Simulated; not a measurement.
Given:

Te2Ru:
```yaml
crystal:
  lattice:
    - [5.33406, 0.00000, 0.00000]
    - [0.00000, 6.44109, 0.00000]
    - [0.00000, 0.00000, 4.03926]
  atoms:
    - { symbol: Te, position: [0.21966, 0.36708, 0.00000] }
    - { symbol: Te, position: [0.78034, 0.63292, 0.00000] }
    - { symbol: Te, position: [0.71966, 0.13292, 0.50000] }
    - { symbol: Te, position: [0.28034, 0.86708, 0.50000] }
    - { symbol: Ru, position: [0.00000, 0.00000, 0.00000] }
    - { symbol: Ru, position: [0.50000, 0.50000, 0.50000] }
```

This is the r²SCAN-relaxed structure. Cartesian axes are those of the cell as given.

Task: All from DFT-r²SCAN with PAW potentials, unless another level is named. Estimate the formation energy from the elements (no fitted shifts).

Result: -0.40 eV/atom.

Task: What about the band gap?

Result: 0.52 eV (indirect).

Task: What about the smallest direct gap on the standard path?

Result: 1.26 eV.

Task: And the valence-band maximum?

Result: on the Γ–X line, 71 % of the way from Γ (k = 0.354, 0.000, 0.000).

Task: What about the conduction-band minimum?

Result: at T (k = 0.000, 0.500, 0.500).

Space group Pnnm. The first step of the workflow began from a Materials Project structure, measured or hypothetical; the Crystallography Open Database files this formula in space group No. 58, but the cells were not matched. Whether it is the stable phase at ambient conditions was not checked. Symmetry was held in the r²SCAN relaxation; whether a distortion lowers the energy is not shown. No spin polarisation was allowed. The references are the lowest solids computed at this level, not always the standard phases. Scalar-relativistic: spin–orbit coupling is off unless named, which matters more the heavier the elements.

Potentials: the earlier of the program's two PAW sets.
